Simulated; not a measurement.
Data:

SrTiO₃:
```xyz
5
Lattice="3.8548 0.0000 0.0000 0.0000 3.8548 0.0000 0.0000 0.0000 3.8548" Properties=species:S:1:pos:R:3 pbc="T T T"
Sr     0.0000     0.0000     0.0000
Ti     1.9274     1.9274     1.9274
O      1.9274     0.0000     1.9274
O      0.0000     1.9274     1.9274
O      1.9274     1.9274     0.0000
```

This is the LDA-relaxed structure.

All from LDA (plane waves, PAW), unless another level is named. Predict the Debye temperature from the elastic constants.

712 K.

And the elastic constants (relaxed ions, GPa)?

C11 = 384, C12 = 111, C44 = 119.

Predict the highest zone-centre frequency (without LO–TO term).

557 cm⁻¹.

Space group Pm-3m (cubic perovskite). Symmetry was held in the LDA relaxation. At this level the phase is dynamically unstable (imaginary phonons). No spin polarisation was allowed.

Potentials: the earlier of the program's two PAW sets. The files were generated under PBE; for other functionals the program regenerates the frozen cores, and for LDA and PBEsol the local potential too.
